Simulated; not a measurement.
**Calculated Cl-35 NMR of the central transition for MgCl2O8**

Cell: a structure deposited in the COD whose atoms were relaxed with PBE, the cell held.

```cif
data_MgCl2O8
_symmetry_space_group_name_H-M 'P2_1/c'
_symmetry_Int_Tables_number 14
_cell_length_a 4.8571
_cell_length_b 8.4172
_cell_length_c 7.8730
_cell_angle_alpha 90.000
_cell_angle_beta 118.770
_cell_angle_gamma 90.000
loop_
_atom_site_label
_atom_site_type_symbol
_atom_site_symmetry_multiplicity
_atom_site_Wyckoff_symbol
_atom_site_fract_x
_atom_site_fract_y
_atom_site_fract_z
Mg Mg 2 a 0.0000 0.0000 0.0000
Cl Cl 4 e 0.3088 0.3310 0.2478
O7 O 4 e 0.2793 0.1594 0.2135
O11 O 4 e 0.0543 0.3810 0.2862
O15 O 4 e 0.6095 0.3559 0.4267
O19 O 4 e 0.2967 0.4144 0.0870
```

One atom of each set is listed.

Method: Kohn–Sham DFT, r2SCAN, plane waves and PAW, scalar-relativistic, 500 eV cutoff, Γ-centred 6×3×4 k-points, Fermi–Dirac smearing 0.02 eV.

Cl-35 has I = 3/2 and Q = -81.12 mb (Pyykkö 2018); at 16.4 T its Larmor frequency is ν₀ = 68.5 MHz. Only the quadrupole interaction is simulated: positions count from each site's isotropic chemical shift, and J coupling is left out, as are shift anisotropy and dipolar coupling, which fast spinning averages.

Task: Simulate the second-order pattern (fast magic-angle spinning, Gaussian broadening 0.8 kHz) of site Cl (4 O at 1.42–1.48 Å).

Result: The calculation gives C_Q = 4.45 MHz and η = 0.59, so ν_Q = 2.23 MHz and the centre of gravity lies at -118 ppm (-8.08 kHz).

(offset (kHz), height): (-20.03, 0), (-19.13, 4), (-18.23, 9), (-17.34, 9), (-16.44, 11), (-15.54, 22), (-14.64, 28), (-13.75, 30), (-12.85, 34), (-11.95, 39), (-11.06, 57), (-10.16, 100), (-9.26, 80), (-8.37, 74), (-7.47, 79), (-6.57, 93), (-5.68, 73), (-4.78, 59), (-3.88, 51), (-2.98, 46), (-2.09, 42), (-1.19, 38), (-0.29, 14), (0.60, 0)

The largest force is 0.8 eV/Å, so the atoms aren't at the calculated equilibrium and relaxing them would move these values.

Hardware: 2 threads of Intel Xeon Processor @ 2.50GHz (Skylake/Cascade Lake) (x86_64; 62 cores open to the job, memory cap 5.0 GiB, no GPU), a shared host with a load of 0.6 a core. Wall time 1.9 min, CPU time 3.7 min, peak memory 1.6 GiB.
